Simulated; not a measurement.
Given:

SiC3:
```
SiC3
1.0
    2.78338     0.00000     0.00000
    0.00000     2.78338     0.00000
    0.00000     0.00000     4.09706
C Si
3 1
Direct
  0.00000   0.00000   0.00000
  0.00000   0.50000   0.78938
  0.50000   0.00000   0.21062
  0.50000   0.50000   0.50000
```

This is the PBEsol-relaxed structure.

All from PBEsol in a plane-wave PAW code, unless another level is named. Estimate the Born charges (a third of the trace).

C -1.68 to +0.87, Si +2.49 e.

What about the largest static χ(2) component?

15 pm/V.

And the static dielectric constant ε0 (ions relaxed, cell fixed)?

9.05 (xx = yy), 8.52 (zz).

Space group P-4m2. The start of the workflow was typed in or built on a structure type; neither database checked (COD, Materials Project) lists it. Whether it is the stable phase at ambient conditions was not checked. Symmetry was held in the PBEsol relaxation; whether a distortion lowers the energy is not shown. Its formation energy is positive at this level, so the cell may be metastable or incomplete.

Potentials: the earlier of the program's two PAW sets. The files were generated under PBE; for other functionals the program regenerates the frozen cores, and for LDA and PBEsol the local potential too.
